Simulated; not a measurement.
Input:

Input:
```yaml
crystal:
  lattice:
    - [3.5519083654, -2.4946103836, 0.0]
    - [3.5519083654, 2.4946103836, 0.0]
    - [0.0, 0.0, 7.1156087742]
  atoms:
    - { symbol: Ba, position: [0.7497345699, 0.2502654301, 0.25] }
    - { symbol: Ba, position: [0.2502654301, 0.7497345699, 0.75] }
kpoints:
  mp_grid: { grid: [10, 10, 6] }
basis: { xc_grid: 2 }
hamiltonian:
  xc: pbe
  pseudopotentials: { paw: { folder: ./paw }, kind: paw }
scf:
  occupations: { method: gaussian, width: 0.1 }
relax:
  f_tol: 0.01
  max_steps: 60
  cell: { stress_tol: 0.004 }
output: { eigenvalues: true }
```

Output (shortened):

```
Pseudopotential: Ba, paw, valence charge 10
Functional definition: PBE
Crystal: 2 atoms, lattice volume = 126.098 Å³
Basis set: ecut = 420 eV, 2477 PW (Γ), exchange–correlation on 60×60×96 points (8 copies of the dense FFT grid, shifted against one another)
Bands: 14, of which v1, the nominal top of the filled ones, is band 10 counted from 1 (9 counted from 0)
Symmetry: 8 space group operations
Space group: Cmcm (ITA 63), of the structure as read, at distance tolerance 5.0e-5 Å
k-points: 124 of 600
SCF 1 converged in 7 iterations: F = -11899.406603 eV  dr2 = 2.16e-9
relax step   1: F+E_penalty+E_count = -11899.40660331 eV  Δ(F+E_penalty+E_count) = +0.000e0 eV  max|allowed force component| = 1.787e-3 eV/Å  Δτ_max = 0.0000 Å  P = +0.033 GPa  Ω = 126.098 Å³  (7 SCF iters, dr2 threshold 1.00e-7 eV, accepted)
Crystal: 2 atoms, lattice volume = 126.228 Å³
Basis set: ecut = 420 eV, 2485 PW (Γ), exchange–correlation on 60×60×96 points (8 copies of the dense FFT grid, shifted against one another)
SCF 2 converged in 3 iterations: F = -11899.406644 eV  dr2 = 5.47e-9
relax step   2: F+E_penalty+E_count = -11899.40664370 eV  Δ(F+E_penalty+E_count) = -4.039e-5 eV  max|allowed force component| = 8.207e-4 eV/Å  Δτ_max = 0.0007 Å  P = +0.024 GPa  Ω = 126.228 Å³  energy of the carried Pulay correction = -3.726e-6 eV  (3 SCF …
Crystal: 2 atoms, lattice volume = 126.741 Å³
SCF 3 converged in 4 iterations: F = -11899.406720 eV  dr2 = 5.16e-9
relax step   3: F+E_penalty+E_count = -11899.40672003 eV  Δ(F+E_penalty+E_count) = -7.633e-5 eV  max|allowed force component| = 1.292e-3 eV/Å  Δτ_max = 0.0003 Å  P = -0.012 GPa  Ω = 126.741 Å³  energy of the carried Pulay correction = -1.834e-5 eV  (4 SCF …
Crystal: 2 atoms, lattice volume = 126.585 Å³
SCF 4 converged in 5 iterations: F = -11899.406752 eV  dr2 = 4.62e-11
relax step   4: F+E_penalty+E_count = -11899.40675208 eV  Δ(F+E_penalty+E_count) = -3.205e-5 eV  max|allowed force component| = 6.982e-5 eV/Å  Δτ_max = 0.0009 Å  P = -0.001 GPa  Ω = 126.585 Å³  energy of the carried Pulay correction = -1.396e-5 eV  (5 SCF …
Crystal: 2 atoms, lattice volume = 126.571 Å³
Basis set: ecut = 420 eV, 2493 PW (Γ), exchange–correlation on 60×60×96 points (8 copies of the dense FFT grid, shifted against one another)
SCF 5 converged in 5 iterations: F = -11899.406755 eV  dr2 = 1.45e-11
relax step   5: F+E_penalty+E_count = -11899.40675544 eV  Δ(F+E_penalty+E_count) = -3.361e-6 eV  max|allowed force component| = 9.827e-7 eV/Å  Δτ_max = 0.0001 Å  P =  0.000 GPa  Ω = 126.571 Å³  energy of the carried Pulay correction = -1.356e-5 eV  (5 SCF …
Crystal: 2 atoms, lattice volume = 126.567 Å³
SCF 6 converged in 6 iterations: F = -11899.406756 eV  dr2 = 5.60e-14
relax step   6: F+E_penalty+E_count = -11899.40675605 eV  Δ(F+E_penalty+E_count) = -6.022e-7 eV  max|allowed force component| = 3.680e-5 eV/Å  Δτ_max = 0.0000 Å  P = +0.000 GPa  Ω = 126.567 Å³  energy of the carried Pulay correction = -1.348e-5 eV  (6 SCF iters, accepted)
Crystal: 2 atoms, lattice volume = 126.567 Å³
SCF 7 converged in 6 iterations: F = -11899.406769 eV  dr2 = 1.73e-14
relax step   7: F+E_penalty+E_count = -11899.40676859 eV  Δ(F+E_penalty+E_count) = -1.254e-5 eV  max|allowed force component| = 3.680e-5 eV/Å  Δτ_max = 0.0000 Å  P =  0.000 GPa  Ω = 126.567 Å³  stress off target by 1.57e-4 GPa  SCF on the basis re-selected at …
SCF converged after 6 iterations
Stability not checked: this state was not tested for a lower state beside it, because too few of the mixer's solves of this state at the end of the SCF gave a …
Free energy (F): -11899.406769 eV
Harris-Foulkes:  -11899.406769 eV  (|F-HF|=0.00e0)
Internal energy: -11899.394413 eV  (E = F + TS)
E sigma→0 (E₀):  -11899.400591 eV
Entropy (-TS):   -0.012355 eV (-6.178 meV/atom)
Fermi energy:    5.795956 eV
--- Per-component energies (eV) ---
  E_band       = -170.360176
  E_kinetic    = 313.896474
  E_local      = -810.070211  (includes V_loc(G=0)·N_el)
  E_nonlocal   = 186.458233
  E_hartree    = 237.106861
  E_xc         = -392.245863
  E_vxc        = -250.839810  (∫ρ·V_xc dr)
  E_paw        = -10390.811166  (= ΣΔE_a)
  E_vpaw       = -84.018581  (= ΣTr[D̂ρ^β])
  E_aug_tail   = -0.000004  (compensation charges beyond the density's cutoff)
  E_ewald      = -1043.728737
  E_smearing   = -0.012355  (= −TS)
  E_closure    = 0.000000  (closes the sum)
  Σ components = -11899.406769   (vs F -11899.406769, Δ=0.00e0)
--- Forces (eV/Å), atoms counted from 1 ---
  atom   1  Ba     0.00000000    -0.00003680     0.00000000
  atom   2  Ba     0.00000000     0.00003680     0.00000000
  max |Σ_I F_I| component: 0.0 eV/Å
--- Stress (GPa, compression-positive) ---
        0.000021       0.000000       0.000000
        0.000000      -0.000157       0.000000
        0.000000       0.000000      -0.000027
  P = ⅓ Tr σ = -0.0001 GPa (-0.001 kbar)
--- Band table (eV; the first three rows and the last of 124) ---
  k-point 0: bands = ["-23.0648", "-23.0225", "-8.4680", "-8.1615", "-8.0186", "-8.0159", "-8.0156", "-8.0148", "3.0739", "4.9317", "6.5032", "7.0336", "7.6374", "7.6461"]
  k-point 1: bands = ["-23.0620", "-23.0253", "-8.4397", "-8.1520", "-8.0482", "-8.0259", "-8.0183", "-8.0151", "3.2031", "4.8641", "6.5582", "6.8810", "7.5247", "7.5846"]
  k-point 2: bands = ["-23.0543", "-23.0331", "-8.3610", "-8.1353", "-8.1259", "-8.0530", "-8.0176", "-8.0157", "3.5656", "4.5795", "6.7181", "6.7548", "7.2602", "7.3111"]
  k-point 123: bands = ["-23.0065", "-23.0065", "-8.4010", "-8.4010", "-8.2489", "-8.2489", "-8.1781", "-8.1781", "5.5857", "5.5857", "5.9864", "5.9864", "7.5747", "7.5747"]
--- Relaxed structure (6 steps of the walk, 6 accepted, 1 SCFs on fresh bases) ---
  F+E_penalty+E_count = -11899.40676859 eV   max|allowed force component| = 3.680e-5 eV/Å   (the final SCF, on the basis selected at the relaxed cell)
  cell:  # Å, volume = 126.5674 Å³
    - [3.5457871451817122, -2.513671109203786, 7.666553354912531e-19]
    - [3.5457871451817122, 2.513671109203786, 7.666553354912408e-19]
    - [1.5358559035895676e-18, 0.0, 7.100204016283434]
  atoms:
    - { symbol: Ba, position: [0.749994601914072, 0.25000539808592803, 0.25] }
    - { symbol: Ba, position: [0.25000539808592803, 0.749994601914072, 0.7500000000000001] }
```

Cost: roughly 2.7 core-minutes on shared cores.

Space group of the relaxed cell: Fmmm (nearly bcc (W type)). The cell lies within 0.08 Å of space group Im-3m (bcc (W type)), so the lower symmetry may be a remainder of the relaxation. The PBE relaxation started from a slightly distorted Cmcm cell and moved it closer to bcc. Point labels and valley counts follow the cell and symmetry of the run, lower than the named group. Spin–orbit coupling is left out wherever it is not named.

Potentials: the earlier of the program's two PAW sets.

The program is a plane-wave DFT code.
